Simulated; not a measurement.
Input:

Input:
```yaml
crystal:
  lattice:
    - [0.0, 3.8439064499, 3.8439064499]
    - [3.8439064499, 0.0, 3.8439064499]
    - [3.8439064499, 3.8439064499, 0.0]
  atoms:
    - { symbol: Hg, position: [0.5, 0.5, 0.5] }
    - { symbol: Hg, position: [0.75, 0.75, 0.75] }
kpoints:
  mp_grid: { grid: [6, 6, 6] }
basis: { xc_grid: 2 }
hamiltonian:
  xc: pbe
  pseudopotentials: { kind: paw }
scf:
  occupations: { method: gaussian, width: 0.01 }
relax:
  f_tol: 0.01
  max_steps: 60
  cell: { stress_tol: 0.004 }
output: { eigenvalues: true }
```

Output (shortened):

```
Pseudopotential: Hg, paw, valence charge 20
Functional definition: PBE
Crystal: 2 atoms, lattice volume = 113.592 Å³
Basis set: ecut = 420 eV, 2229 PW (Γ), exchange–correlation on 80×80×80 points (8 copies of the dense FFT grid, shifted against one another)
Bands: 24, of which v1, the nominal top of the filled ones, is band 20 counted from 1 (19 counted from 0)
Symmetry: 48 space group operations
Space group: Fd-3m (ITA 227), of the structure as read, at distance tolerance 4.8e-5 Å
k-points: 16 of 216
SCF iter   1: F=—  HF=-27626.749752 eV  |F-HF|=—  |Δ(HF+E_count)|=         —  Δρ=1.61e-3  dr2=4.12e-3  ethr=1.77e-3  ⟨swp⟩=6.2  Hψ=1641  notcnv=0
preconditioner: auto → none
SCF iter   2: F=—  HF=-27626.750827 eV  |F-HF|=—  |Δ(HF+E_count)|=   1.08e-3  Δρ=8.45e-4  dr2=5.51e-4  ethr=1.03e-5  ⟨swp⟩=2.0  Hψ=768  notcnv=0
SCF iter   3: F=—  HF=-27626.750995 eV  |F-HF|=—  |Δ(HF+E_count)|=   1.68e-4  Δρ=3.27e-4  dr2=1.35e-4  ethr=1.38e-6  ⟨swp⟩=2.0  Hψ=736  notcnv=0
SCF iter   4: F=—  HF=-27626.750994 eV  |F-HF|=—  |Δ(HF+E_count)|=   1.43e-6  Δρ=5.34e-5  dr2=1.34e-6  ethr=3.38e-7  ⟨swp⟩=2.0  Hψ=628  notcnv=0
SCF iter   5: F=—  HF=-27626.751013 eV  |F-HF|=—  |Δ(HF+E_count)|=   1.90e-5  Δρ=4.63e-6  dr2=2.69e-8  ethr=3.35e-9  ⟨swp⟩=2.0  Hψ=576  notcnv=0
SCF iter   6: F=-27626.751013 eV  HF=-27626.751013 eV  |F-HF|=4.37e-11  |Δ(HF+E_count)|=   6.83e-9  Δρ=1.01e-6  dr2=8.88e-10  ethr=6.72e-11  ⟨swp⟩=2.1  Hψ=1325  notcnv=0
SCF 1 converged in 6 iterations: F = -27626.751013 eV  dr2 = 8.88e-10
relax step   1: F+E_penalty+E_count = -27626.75101284 eV  Δ(F+E_penalty+E_count) = +0.000e0 eV  max|allowed force component| = 3.238e-17 eV/Å  Δτ_max = 0.0000 Å  P = -0.020 GPa  Ω = 113.592 Å³  (6 SCF iters, dr2 threshold 1.00e-7 eV, accepted)
Crystal: 2 atoms, lattice volume = 113.496 Å³
iter 1 solved again at ethr=3.90e-9 eV; its pass at ethr=3.10e-3 eV (dr2=1.56e-6 eV) is discarded
SCF iter   1: F=—  HF=-27626.751038 eV  |F-HF|=—  |Δ(HF+E_count)|=         —  Δρ=1.22e-5  dr2=2.26e-7  ethr=3.90e-9  ⟨swp⟩=2.0  Hψ=1891  notcnv=0
preconditioner: auto → none
SCF iter   2: F=—  HF=-27626.751038 eV  |F-HF|=—  |Δ(HF+E_count)|=   1.18e-7  Δρ=5.31e-6  dr2=1.67e-8  ethr=5.66e-10  ⟨swp⟩=2.0  Hψ=576  notcnv=0
SCF iter   3: F=—  HF=-27626.751038 eV  |F-HF|=—  |Δ(HF+E_count)|=   2.67e-9  Δρ=2.02e-6  dr2=2.90e-9  ethr=4.16e-11  ⟨swp⟩=2.0  Hψ=665  notcnv=0
SCF iter   4: F=-27626.751038 eV  HF=-27626.751038 eV  |F-HF|=8.37e-11  |Δ(HF+E_count)|=   1.38e-9  Δρ=5.39e-7  dr2=2.10e-10  ethr=2.55e-12  ⟨swp⟩=4.2  Hψ=1268  notcnv=0
SCF 2 converged in 4 iterations: F = -27626.751038 eV  dr2 = 2.10e-10
relax step   2: F+E_penalty+E_count = -27626.75103775 eV  Δ(F+E_penalty+E_count) = -2.490e-5 eV  max|allowed force component| = 1.110e-16 eV/Å  Δτ_max = 0.0000 Å  P = -0.019 GPa  Ω = 113.496 Å³  energy of the carried Pulay correction = +1.318e-5 eV  (4 SCF …
Crystal: 2 atoms, lattice volume = 112.330 Å³
Basis set: ecut = 420 eV, 2133 PW (Γ), exchange–correlation on 80×80×80 points (8 copies of the dense FFT grid, shifted against one another)
iter 1 solved again at ethr=6.01e-7 eV; its pass at ethr=3.10e-3 eV (dr2=2.41e-4 eV) is discarded
SCF iter   1: F=—  HF=-27626.751273 eV  |F-HF|=—  |Δ(HF+E_count)|=         —  Δρ=1.42e-4  dr2=3.04e-5  ethr=6.01e-7  ⟨swp⟩=2.0  Hψ=1928  notcnv=0
preconditioner: auto → none
SCF iter   2: F=—  HF=-27626.751263 eV  |F-HF|=—  |Δ(HF+E_count)|=   9.68e-6  Δρ=6.27e-5  dr2=2.30e-6  ethr=7.60e-8  ⟨swp⟩=2.0  Hψ=576  notcnv=0
SCF iter   3: F=—  HF=-27626.751264 eV  |F-HF|=—  |Δ(HF+E_count)|=   1.14e-6  Δρ=2.40e-5  dr2=4.00e-7  ethr=5.76e-9  ⟨swp⟩=2.0  Hψ=665  notcnv=0
SCF iter   4: F=—  HF=-27626.751265 eV  |F-HF|=—  |Δ(HF+E_count)|=   2.52e-7  Δρ=5.99e-6  dr2=2.51e-8  ethr=9.99e-10  ⟨swp⟩=3.0  Hψ=576  notcnv=0
SCF iter   5: F=-27626.751265 eV  HF=-27626.751265 eV  |F-HF|=3.60e-10  |Δ(HF+E_count)|=   2.13e-8  Δρ=7.12e-7  dr2=3.23e-10  ethr=2.18e-12  ⟨swp⟩=3.2  Hψ=1667  notcnv=0
SCF 3 converged in 5 iterations: F = -27626.751265 eV  dr2 = 3.23e-10
relax step   3: F+E_penalty+E_count = -27626.75126457 eV  Δ(F+E_penalty+E_count) = -2.268e-4 eV  max|allowed force component| = 5.551e-17 eV/Å  Δτ_max = 0.0000 Å  P = +0.001 GPa  Ω = 112.330 Å³  energy of the carried Pulay correction = +1.735e-4 eV  (5 SCF …
Crystal: 2 atoms, lattice volume = 112.330 Å³
iter 1 solved again at ethr=4.78e-9 eV; its pass at ethr=3.10e-3 eV (dr2=1.91e-6 eV) is discarded
SCF iter   1: F=—  HF=-27626.751057 eV  |F-HF|=—  |Δ(HF+E_count)|=         —  Δρ=2.32e-5  dr2=1.11e-7  ethr=4.78e-9  ⟨swp⟩=4.9  Hψ=3034  notcnv=0
preconditioner: auto → none
SCF iter   2: F=—  HF=-27626.751056 eV  |F-HF|=—  |Δ(HF+E_count)|=   1.57e-6  Δρ=1.05e-5  dr2=2.23e-8  ethr=2.77e-10  ⟨swp⟩=3.0  Hψ=785  notcnv=0
SCF iter   3: F=—  HF=-27626.751056 eV  |F-HF|=—  |Δ(HF+E_count)|=   2.78e-8  Δρ=2.92e-6  dr2=4.03e-9  ethr=5.58e-11  ⟨swp⟩=2.0  Hψ=576  notcnv=0
SCF iter   4: F=—  HF=-27626.751056 eV  |F-HF|=—  |Δ(HF+E_count)|=   1.00e-9  Δρ=5.51e-7  dr2=7.01e-11  ethr=1.01e-11  ⟨swp⟩=2.0  Hψ=617  notcnv=0
SCF iter   5: F=—  HF=-27626.751056 eV  |F-HF|=—  |Δ(HF+E_count)|=  1.49e-10  Δρ=2.65e-8  dr2=3.05e-13  ethr=1.75e-13 (applied; sched 1.00e-12)  ⟨swp⟩=2.0  Hψ=672  notcnv=0
SCF iter   6: F=-27626.751056 eV  HF=-27626.751056 eV  |F-HF|=1.09e-11  |Δ(HF+E_count)|=    0.00e0  Δρ=4.13e-9  dr2=7.18e-15  ethr=1.00e-12  ⟨swp⟩=4.4  Hψ=1288  notcnv=0
SCF 4 converged in 6 iterations: F = -27626.751056 eV  dr2 = 7.18e-15
relax step   4: F+E_penalty+E_count = -27626.75105591 eV  Δ(F+E_penalty+E_count) = +2.087e-4 eV  max|allowed force component| = 6.476e-17 eV/Å  Δτ_max = 0.0000 Å  P = +0.002 GPa  Ω = 112.330 Å³  stress off target by 1.53e-3 GPa  SCF on the basis re-selected …
basis re-selected at this cell: Δ(F+E_penalty+E_count) = +2.087e-4 eV, ΔP = +0.001 GPa vs the last step
the relaxation is at rest under the 48 symmetry operations that the run kept from its start: a minimum is not shown …
SCF converged after 6 iterations
Free energy (F): -27626.751056 eV
Harris-Foulkes:  -27626.751056 eV  (|F-HF|=1.09e-11)
Internal energy: -27626.751056 eV  (E = F + TS)
E sigma→0 (E₀):  -27626.751056 eV
Fermi energy:    4.586818 eV
--- Per-component energies (eV) ---
  E_band       = -1187.870821
  E_kinetic    = 1210.436188
  E_local      = -8069.186440  (includes V_loc(G=0)·N_el)
  E_nonlocal   = 145.737004
  E_hartree    = 3469.571501
  E_xc         = -440.028852
  E_vxc        = -522.919422  (∫ρ·V_xc dr)
  E_paw        = -19892.334796  (= ΣΔE_a)
  E_vpaw       = -891.082995  (= ΣTr[D̂ρ^β])
  E_aug_tail   = 0.001836  (compensation charges beyond the density's cutoff)
  E_ewald      = -4050.947496
  E_smearing   =  0.000000  (= −TS)
  E_closure    =  0.000000  (closes the sum)
  Σ components = -27626.751056   (vs F -27626.751056, Δ=0.00e0)
  [band-id]    e_kinetic+e_local+e_nonlocal+2·e_hartree+e_vxc+e_vpaw+e_augmentation_tail = -1187.870828   (vs E_band -1187.870821, Δ=-6.97e-6)
--- Forces (eV/Å), atoms counted from 1 ---
  atom   1  Hg     0.00000000     0.00000000     0.00000000
  atom   2  Hg     0.00000000     0.00000000     0.00000000
  max |Σ_I F_I| component: 2.31e-17 eV/Å
--- Stress (GPa, compression-positive) ---
        0.001532       0.000000       0.000000
        0.000000       0.001532       0.000000
        0.000000       0.000000       0.001532
  P = ⅓ Tr σ = 0.0015 GPa (0.015 kbar)
--- Band table (eV; the first three rows and the last of 16) ---
  k-point 0: bands = ["-110.3356", "-110.3351", "-58.7883", "-58.7883", "-58.7883", "-58.7813", "-58.7813", "-58.7813", "-2.5033", "-2.5033", "-2.5033", "-2.4671", "-2.4671", "-2.0065", "-2.0065", "-2.0065", "-1.9223", "-1.9223", "-1.4874", "4.3944", …
  k-point 1: bands = ["-110.3355", "-110.3352", "-58.7884", "-58.7884", "-58.7881", "-58.7815", "-58.7812", "-58.7812", "-2.5350", "-2.5350", "-2.5050", "-2.4204", "-2.4204", "-2.0732", "-2.0290", "-2.0290", "-1.9049", "-1.9049", "-1.2372", "3.7674", …
  k-point 2: bands = ["-110.3355", "-110.3352", "-58.7886", "-58.7886", "-58.7877", "-58.7820", "-58.7810", "-58.7810", "-2.5493", "-2.5493", "-2.5090", "-2.3846", "-2.3846", "-2.1551", "-2.0464", "-2.0464", "-1.8892", "-1.8892", "-0.6432", "2.5187", …
  k-point 15: bands = ["-110.3354", "-110.3354", "-58.7892", "-58.7892", "-58.7848", "-58.7848", "-58.7805", "-58.7805", "-2.5946", "-2.5946", "-2.4149", "-2.4149", "-2.2072", "-2.2072", "-2.1525", "-2.1525", "-1.8255", "-1.8255", "0.8361", "0.8361", …
--- Relaxed structure (3 steps of the walk, 3 accepted, 1 SCFs on fresh bases) ---
  F+E_penalty+E_count = -27626.75105591 eV   max|allowed force component| = 6.476e-17 eV/Å   (the final SCF, on the basis selected at the relaxed cell)
  cell:  # Å, volume = 112.3305 Å³
    - [0.0, 3.829621695783407, 3.829621695783407]
    - [3.829621695783407, 0.0, 3.829621695783407]
    - [3.829621695783407, 3.829621695783407, 0.0]
  atoms:
    - { symbol: Hg, position: [0.49999999999999994, 0.49999999999999994, 0.49999999999999994] }
    - { symbol: Hg, position: [0.7499999999999999, 0.7499999999999999, 0.7499999999999999] }
```

Cost: around 12 core-seconds (rough) on shared cores.

The start of the workflow was typed in or built on a structure type; neither database checked (COD, Materials Project) lists it. It is not the usual solid phase (space group No. 166). The PBE relaxation kept the symmetry of its start; its stability against distortions is not shown here. The substance is a gas or liquid at ambient conditions. Spin–orbit coupling is left out wherever it is not named.

Potentials: the later of the program's two PAW sets.

The program is a plane-wave DFT code.
